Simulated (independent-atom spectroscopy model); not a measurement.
Calculated: specular X-ray reflectivity by Parratt recursion with Névot-Croce roughness and Henke factors; no beam divergence or background; θ is the grazing angle of incidence, not 2θ. Photon energy 8047.8 eV (λ = 1.5406 Å).

Q: A film of Ag lies on Si (density 2.33 g/cm³, roughness 0.67 nm). What thickness, density and surface roughness give this curve?

(θ (°), log₁₀ R): (0.100, -0.02), (0.150, -0.03), (0.200, -0.05), (0.250, -0.08), (0.300, -0.13), (0.350, -0.20), (0.400, -0.30), (0.450, -0.47), (0.500, -0.72), (0.550, -1.09), (0.600, -1.61), (0.650, -2.34), (0.700, -2.55), (0.750, -2.21), (0.800, -2.06), (0.850, -2.05), (0.900, -2.14), (0.950, -2.31), (1.000, -2.57), (1.050, -2.92), (1.100, -3.36), (1.150, -3.57), (1.200, -3.39), (1.250, -3.21), (1.300, -3.13), (1.350, -3.13), (1.400, -3.21), (1.450, -3.35), (1.500, -3.55), (1.550, -3.81), (1.600, -4.07), (1.650, -4.20), (1.700, -4.15), (1.750, -4.05), (1.800, -4.00), (1.850, -4.01), (1.900, -4.06), (1.950, -4.17), (2.000, -4.32), (2.050, -4.49)

A: The curve was made with thickness 8.36 nm, density 9.6 g/cm³ and roughness 0.38 nm. In a fit the fringe spacing fixes the thickness, the fringe contrast, and the critical angle where the film's is the higher one, the density, and the decay at high angle the roughness. Three successive clear minima on this grid, from 0.7° to 1.65°, give λ/(2Δsin θ) ≈ 9.3 nm without a refraction correction.
